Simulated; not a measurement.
TlIO3:
```
TlIO3
1.0
    3.15561     1.82189     2.69016
   -3.15561     1.82189     2.69016
    0.00000    -3.64379     2.69016
Tl I O
1 1 3
Direct
  0.01308   0.01308   0.01308
  0.50253   0.50253   0.50253
  0.90210   0.45998   0.45998
  0.45998   0.90210   0.45998
  0.45998   0.45998   0.90210
```

Relaxed with r²SCAN. Special points in fractions of this cell's reciprocal vectors: Γ (0.000, 0.000, 0.000); T (0.500, 0.500, 0.500); H2 (0.528, 0.472, 0.500); H0 (0.500, -0.472, 0.472); L (0.500, 0.000, 0.000); S0 (0.486, -0.486, 0.000); S2 (0.514, 0.000, 0.486); F (0.500, 0.000, 0.500).

Problem. List the band energies nearest the valence-band maximum at these points for r²SCAN in a plane-wave PAW code.

Solution. In eV from the valence-band maximum; about four levels below and three above (degenerate sets whole), none deeper than 8.9 eV; points with the same levels are listed once.

```tsv
k	below	above
Γ	-1.61 -1.61 -1.51 -1.24	6.85 7.11 7.11
T	-1.10 -1.10 -0.77 0.00	3.09 3.09 4.13
H2	-1.12 -1.10 -0.77 0.00	3.11 3.13 4.15
L	-1.44 -1.23 -1.18 -0.27	4.39 4.74 6.72
S0	-1.62 -0.91 -0.85 -0.32	3.77 4.38 5.93
F	-1.62 -0.89 -0.88 -0.31	3.76 4.37 5.94
```

Space group R3m. The workflow started from a Materials Project entry (that database holds measured and hypothetical structures alike); the Crystallography Open Database copy checked does not list it. Its standing as an ambient phase is unchecked. The cell was relaxed with r²SCAN under the symmetry of its start; whether a distortion lowers the energy is not shown. An ionic salt of Tl⁺ and IO3⁻, computed without a dispersion correction. Scalar-relativistic: spin–orbit coupling is off unless named, which matters more the heavier the elements.

Potentials: the later of the program's two PAW sets.
